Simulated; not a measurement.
## Kick test of a cell of YSb

The cell was reached from a generator's guess, though it ends in a space group that the part of the Crystallography Open Database at hand lists for this formula.

Level of theory: DFT PBE, scalar-relativistic, plane waves, PAW. Plane waves to 420 eV, a k mesh through Γ of 12×12×12 on the computed 2-atom cell and Gaussian smearing (0.10 eV); no spin polarisation.

The cell below (2 atoms, space group Fm-3m (No. 225)) is relaxed within its symmetry.

```yaml
crystal:
  lattice:
    - [0.00000, 3.10210, 3.10210]
    - [3.10210, 0.00000, 3.10210]
    - [3.10210, 3.10210, 0.00000]
  atoms:
    - { symbol: Y, position: [0.50000, 0.50000, 0.50000] }
    - { symbol: Sb, position: [0.00000, 0.00000, 0.00000] }
```

For the test a repeat of it with 8 atoms (edges 4.39, 7.60, 7.60 Å) was strained at random (σ = 1.5 % a component), the atoms were moved at random (σ = 0.15 Å), and all was relaxed again on a coarse 6×4×4 mesh (in the run’s order of axes) with 0.20 eV smearing, with no symmetry imposed.

Spin–orbit coupling, which can matter for Sb, is left out.

Q: Does it come back?

A: It returns, within 1 meV/atom of the unmoved cell on that mesh and with the same symmetry when read at 0.1 Å. No instability shows in this cell; modes of other wave vectors, which need another repeat, aren't tested.

Wall-clock times, where recorded: PBE single point (8 atoms), 23 s; PBE cell relaxation (2 runs, 2 to 8 atoms), 16 s to 7.6 min each. They ran on one thread of Arm Neoverse V1. Launch command: `dft run input.yaml --threads 1 --pin off --max-ram 2560MiB --backend cpu --events-out ev --progress --plain --runs-dir out`. Each time covers all that its run computed. The hosts were shared, and the program was a development build.
